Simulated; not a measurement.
ZrB2, in the lowest of the structures calculated here: P6/mmm (No. 191), hP3; a = b = 3.155 Å, c = 3.506 Å, α = β = 90.00°, γ = 120.00°; Zr 1a (0.000, 0.000, 0.000); B 2d (0.333, 0.667, 0.500). The numbers are results of PBEsol (plane waves to 420 eV, PAW, scalar-relativistic), not measurements. Element references, the lowest calculated here: Zr (P6/mmm, not the ambient form), B (R-3m).

Total energies (eV/atom, σ → 0; comparable only within this code, potentials and settings):

```
phase          E (eV/atom)
-------------  -----------
ZrB2 (P6/mmm)    -1479.074
Zr (P6/mmm)      -4128.645
B (R-3m)          -152.668
```

### Question
What is the formation energy of this P6/mmm form of ZrB2 from the elements?

### Answer
E_f = -1479.074 − [1 × (-4128.645) + 2 × (-152.668)] / 3 = -1.08 eV/atom (-3.2 eV per formula unit).

Static energies, no anion corrections, no zero-point energy. Values are rounded to 0.01 eV/atom. The compounds carry no spin polarisation.
